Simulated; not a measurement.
Given:

TiO₂:
```
TiO2
1.0
    5.11905     0.00000     0.00000
    0.00000     9.16956     0.00000
    0.00000     0.00000     5.43977
Ti O
8 16
Direct
  0.13797   0.37108   0.40478
  0.86203   0.62892   0.59522
  0.36203   0.62892   0.90478
  0.63797   0.37108   0.09522
  0.63797   0.12892   0.59522
  0.36203   0.87108   0.40478
  0.86203   0.87108   0.09522
  0.13797   0.12892   0.90478
  0.46470   0.26999   0.39074
  0.53530   0.73001   0.60926
  0.03530   0.73001   0.89074
  0.96470   0.26999   0.10926
  0.96470   0.23001   0.60926
  0.03530   0.76999   0.39074
  0.53530   0.76999   0.10926
  0.46470   0.23001   0.89074
  0.81578   0.01034   0.85154
  0.18422   0.98966   0.14846
  0.68422   0.98966   0.35154
  0.31578   0.01034   0.64846
  0.31578   0.48966   0.14846
  0.68422   0.51034   0.85154
  0.18422   0.51034   0.64846
  0.81578   0.48966   0.35154
```

This is the PBEsol-relaxed structure. Tensor components refer to the Cartesian frame of this cell.

Problem. All from the unnamed program at the PBEsol level (PAW), unless another level is named. Give the Debye temperature from the elastic constants.

Solution. 687 K.

Problem. And the elastic constants (relaxed ions, GPa)?

Solution. C11 = 303, C22 = 303, C33 = 316, C12 = 174, C13 = 152, C23 = 167, C44 = 85.6, C55 = 104, C66 = 99.6.

Space group Pbca. Symmetry was held in the PBEsol relaxation. No spin polarisation was allowed.

Potentials: the earlier of the program's two PAW sets. The files were generated under PBE; for other functionals the program regenerates the frozen cores, and for LDA and PBEsol the local potential too.
